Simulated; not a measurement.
Given:

MgBr2:
```cif
data_Br2Mg
_chemical_formula_sum 'Mg1 Br2'
_space_group_name_H-M_alt 'P 1'
_space_group_IT_number 1
_cell_length_a 3.83557
_cell_length_b 3.83557
_cell_length_c 6.34222
_cell_angle_alpha 90.000
_cell_angle_beta 90.000
_cell_angle_gamma 120.000
loop_
_space_group_symop_operation_xyz
  'x, y, z'
loop_
_atom_site_label
_atom_site_type_symbol
_atom_site_fract_x
_atom_site_fract_y
_atom_site_fract_z
_atom_site_occupancy
Mg1 Mg 0.00000 0.00000 0.00000 1
Br1 Br 0.33333 0.66667 0.23611 1
Br2 Br 0.66667 0.33333 0.76389 1
```

This is the r²SCAN+D4-relaxed structure.

Problem. All from r²SCAN+D4 in a plane-wave PAW code, unless another level is named. Estimate the Bader charges.

Solution. Mg +1.71, Br -0.86 e.

Space group P-3m1 (CdI2 type). The workflow started from a Materials Project entry (that database holds measured and hypothetical structures alike); the Crystallography Open Database files this formula in space group No. 164, but the cells were not matched. Whether it is the stable phase at ambient conditions was not checked. Symmetry was held in the r²SCAN+D4 relaxation; its stability against distortions is not shown here.

Potentials: the later of the program's two PAW sets.
